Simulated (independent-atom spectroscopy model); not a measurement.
Calculated thin-foil intensities (RBEB ionisation, xraylib yields and rates) for an ideal detector. Only a fixed set of main lines is modelled (Kα, Kβ; from Sc Lℓ, Lη, Lα, Lβ1-4,6,15, Lγ1-3; from Gd Mα and Mβ, which are rough), and Siegbahn partners within 80 eV are merged at their weighted mean. Lines under 0.5 % are left out. Conditions: 200 keV beam, spectrum up to 20 keV.

Question: Which composition gives this spectrum?

| energy (keV) | relative intensity |
| --- | --- |
| 0.678 | 5.5 |
| 0.693 | 1.5 |
| 0.743 | 1.3 |
| 0.776 | 62.8 |
| 0.791 | 18.0 |
| 0.851 | 17.2 |
| 0.866 | 3.5 |
| 0.868 | 4.7 |
| 0.940 | 0.92 |
| 1.792 | 3.9 |
| 1.876 | 1.4 |
| 2.042 | 100.0 |
| 2.124 | 41.3 |
| 2.171 | 0.63 |
| 2.196 | 6.6 |
| 2.219 | 1.2 |
| 2.304 | 0.51 |
| 2.503 | 0.96 |
| 6.925 | 75.6 |
| 7.472 | 18.5 |
| 7.649 | 10.2 |
| 8.265 | 2.5 |
| 15.691 | 17.6 |
| 15.775 | 33.7 |
| 17.662 | 8.4 |
| 17.969 | 1.2 |

In this model the signal per atom, relative to the largest, is 0.944 for the peak at 6.925, 0.923 for the peak at 7.472, 1.00 for the peak at 2.042.

A. Zr₄CoNi
B. Zr₂CoNi
C. ZrCoNi
D. Zr₅Co₄Ni

Answer: D. Assignments: 0.678 Co Lℓ, 0.693 Co Lη, 0.743 Ni Lℓ, 0.776 Co Lα1,2, 0.791 Co Lβ1, 0.851 Ni Lα1,2, 0.866 Co Lβ3,4, 0.868 Ni Lβ1, 0.940 Ni Lβ3,4, 1.792 Zr Lℓ, 1.876 Zr Lη, 2.042 Zr Lα1,2, 2.124 Zr Lβ1, 2.171 Zr Lβ6, 2.196 Zr Lβ3,4, 2.219 Zr Lβ2,15, 2.304 Zr Lγ1, 2.503 Zr Lγ2,3, 6.925 Co Kα1,2, 7.472 Ni Kα1,2, 7.649 Co Kβ1,3, 8.265 Ni Kβ1,3, 15.691 Zr Kα2, 15.775 Zr Kα1, 17.662 Zr Kβ1,3, 17.969 Zr Kβ2. Intensity over signal per atom gives Co 75.6/0.944 ≈ 80, Ni 18.5/0.923 ≈ 20, Zr 100.0/1.00 ≈ 100, in the ratio 4 : 1 : 5.
